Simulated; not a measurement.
Ce (fcc (Cu type), space group No. 225) at seven volumes, PBE (plane waves, PAW), scaled uniformly. One row is withheld.

| V (Å³/atom) | P (GPa) |
|---|---|
| 24.095 | 4.34 |
| 24.889 | ? |
| 25.684 | 1.22 |
| 26.478 | 0.00 |
| 27.272 | -1.06 |
| 28.067 | -1.99 |
| 28.861 | -2.81 |

### Question
Fit the shown pressures and predict the withheld one.

### Answer
P = (3/2)B₀(x^(7/2) − x^(5/2))[1 + (3/4)(B′ − 4)(x − 1)] with x = (V₀/V)^(2/3). Least squares on the six rows gives V₀ = 26.477 Å³/atom, B₀ = 38.3 GPa, B′ = 3.86. At V = 24.889, x = 1.0421 and P = 2.67 GPa. The run itself gave 2.65 GPa.

Space group Fm-3m (fcc (Cu type)). Symmetry was held in the PBE relaxation. The workflow began spin-polarised and lost its moments. The volume lies over 15 % below that of the usual cell of this phase: another minimum, or an error of the functional. The 4f shell is in the valence. No Hubbard U is applied. Scalar-relativistic: spin–orbit coupling is off unless named, which matters more the heavier the elements.

Potentials: the earlier of the program's two PAW sets.
